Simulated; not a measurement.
**ThSb in the CsCl-type structure**

Level of theory: DFT, PBEsol, scalar-relativistic, no spin polarisation; plane waves to 420 eV with PAW datasets, Γ-centred 8×8×8 mesh, 0.05 eV Gaussian smearing; PAW files: the program's generated set soft_2.

```
Th Sb
1.0
     3.80888    0.00000    0.00000
     0.00000    3.80888    0.00000
     0.00000    0.00000    3.80888
Th Sb
1 1
Direct
  0.00000 0.00000 0.00000
  0.50000 0.50000 0.50000
```

The start was a prototype's sites filled with these elements. The Crystallography Open Database lists the compound in space group Fm-3m (rock salt), so this is a trial structure.

The cell above was scaled in volume, its shape and atoms being fixed by the lattice's symmetry. Energies are counted from the cell above.

```
V (Å³/atom)  ΔE (meV/atom)  P from the stress (GPa)
     26.524          13.30                     4.03
     27.076           3.13                     1.89
     27.629           0.00                    -0.04
     28.181           3.20                    -1.79
     28.734          12.13                    -3.36
```

Task: Do the energies and the pressures agree? Compare −ΔE/ΔV between neighbouring points (1 meV/Å³ = 0.1602 GPa) with the mean of their pressures.

Result: 
| interval (Å³/atom) | −ΔE/ΔV (GPa) | mean P (GPa) |
| --- | --- | --- |
| 26.52 to 27.08 | 2.9 | 3.0 |
| 27.08 to 27.63 | 0.9 | 0.9 |
| 27.63 to 28.18 | -0.9 | -0.9 |
| 28.18 to 28.73 | -2.6 | -2.6 |
They differ by 0.02 GPa at most.

Task: What do the two routes give for V0, B0 and B0′?

Result: A third-order Birch–Murnaghan fit of the energies: V0 = 27.62 Å³/atom, B0 = 92 GPa, B0′ = 4.1. A polynomial of P in ln V, with B = −dP/d ln V at P = 0: V0 = 27.62 Å³/atom, B0 = 92 GPa, B0′ = 4.2.

B0·V0 = 92.0 GPa × 27.62 Å³ = 15.86 eV/atom sets the scale: near the minimum ΔE ≈ ½ B0 V0 x², with x = V/V0 − 1, and a pressure of 0.9 GPa squeezes the volume by about 1 %. At the ends of the curve: x = −4.0 % predicts 12.4 meV/atom and the run gives 13.3; x = +4.0 % predicts 13.0 meV/atom and the run gives 12.1. The curve is steeper than the parabola on the compressed side and flatter on the expanded side: the bulk modulus rises with pressure.

Spin–orbit coupling, which matters for such heavy elements, is left out. The cell is a metal with an odd number of electrons, and spin polarisation wasn't tried.

Time and hardware: 5 of the runs behind this (PBEsol single point; inputs of 2 atoms) took 0.95 to 2.6 s of wall time each (median 0.98 s), on 4 threads (processor not recorded). The program was a development build.
